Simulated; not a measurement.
## Relaxing a structure of BaTiO₃

The start is a relaxed BaTiO3 cell, doubled along one cell vector, shaken by Gaussian noise of σ = 0.08 Å a coordinate. A full variable-cell relaxation at zero pressure is run with PBEsol (plane waves to 420 eV, PAW, scalar-relativistic). First-step values are on the input's coarse k-mesh.

Input (later rounds restart from its end on a renewed k-mesh):
Input:
```yaml
crystal:
  lattice:
    - [3.4703224003, 0, 0]
    - [0, 6.9406448006, 0]
    - [0, 0, 6.2820205893]
  atoms:
    - { symbol: Ba, position: [0.4924946414, 0.2461915641, 0.547013036] }
    - { symbol: Ba, position: [0.5256798336, 0.774724822, 0.5446507147] }
    - { symbol: Ti, position: [-0.0005114083, -0.0048050582, 0.1130978161] }
    - { symbol: Ti, position: [-0.0020408704, 0.4886440979, 0.121867204] }
    - { symbol: O, position: [0.4979730337, 0.2532925822, 0.9082741159] }
    - { symbol: O, position: [0.5296917827, 0.7401255648, 0.9022773583] }
    - { symbol: O, position: [0.5142476505, -0.0087784, 0.2422161536] }
    - { symbol: O, position: [0.5110629249, 0.5198347153, 0.2679249955] }
    - { symbol: O, position: [0.0258246489, 0.2466719395, 0.2516569463] }
    - { symbol: O, position: [0.0280638793, 0.7614399682, 0.2778160823] }
basis: { ecutwfc: 420, ecutrho_ratio: 4, xc_grid: 2, fft_grid_basis: typed }
kpoints: { mp_grid: { grid: [7, 4, 4] } }
hamiltonian:
  xc: pbesol
  dispersion: none
  pseudopotentials: { paw: { folder: ./paw }, kind: paw }
scf: { occupations: { method: fermi_dirac, width: 0.05 } }
relax: { f_tol: 0.01, max_steps: 100, cell: { stress_tol: 0.02 } }
output: { forces: true, stress: true }
```

Problem. What is the largest force in the starting geometry, and on which atom (counted from 1)?

Solution. 1.52 eV/Å, on Ti3 (atoms numbered as listed).

Problem. By how much does the energy per atom fall from start to end?

Solution. 1.14 eV/atom.

Problem. How does the volume per atom move from start to end?

Solution. -16.1 %, from 15.13 to 12.70 Å³/atom.

Problem. Does it find its way back to the structure it was made from?

Solution. It does not go back: it reaches R3m (No. 160), 1.10 eV/atom below the parent.

Problem. What band gap does the relaxed structure have at this level?

Solution. 2.32 eV, indirect (valence top at T, conduction bottom at Γ) (no spin-orbit coupling).

Final values are on a 8×8×8 k-mesh of the relaxed cell. No spin polarisation in the result.

Of the parent cell (P4mm (No. 99)): The first start was generated by placing the elements on the sites of a structure type. A measured structure of BaTiO3 has the same space group, P4mm (No. 99); the sites were not compared with it.

The first start was generated by placing the elements on the sites of a structure type. A measured structure of BaTiO3 has the same space group, R3m (No. 160); the sites were not compared with it. Another known form has space group No. 99.
